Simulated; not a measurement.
Crystals of one structure type (zinc blende) and one family of elements, relaxed and computed with DFT-PBEsol with PAW potentials.

```json
[
 {"crystal": "BN", "V (Å³/atom)": "5.86", "B₀ by P(V) fit (GPa)": "385"},
 {"crystal": "AlN", "V (Å³/atom)": "10.48", "B₀ by P(V) fit (GPa)": "?"},
 {"crystal": "GaN", "V (Å³/atom)": "11.38", "B₀ by P(V) fit (GPa)": "188"},
 {"crystal": "BP", "V (Å³/atom)": "11.54", "B₀ by P(V) fit (GPa)": "169"},
 {"crystal": "GaAs", "V (Å³/atom)": "22.66", "B₀ by P(V) fit (GPa)": "69.0"},
 {"crystal": "InP", "V (Å³/atom)": "25.40", "B₀ by P(V) fit (GPa)": "66.7"}
]
```

Q: Fit a straight line to ln B₀ against ln V and predict the withheld value.

A: Least squares on the 5 shown rows: ln B₀ = -1.24 × ln V + (8.175), with a scatter of 5 %. For AlN this gives 193. The run itself gave 200, within the scatter.

All cells were relaxed under the symmetry of their starts (and spin orders); stability against distortions was not tested throughout. Spin–orbit coupling is left out wherever it is not named.

Potentials: the earlier of the program's two PAW sets. The files were generated under PBE; for other functionals the program regenerates the frozen cores, and for LDA and PBEsol the local potential too.
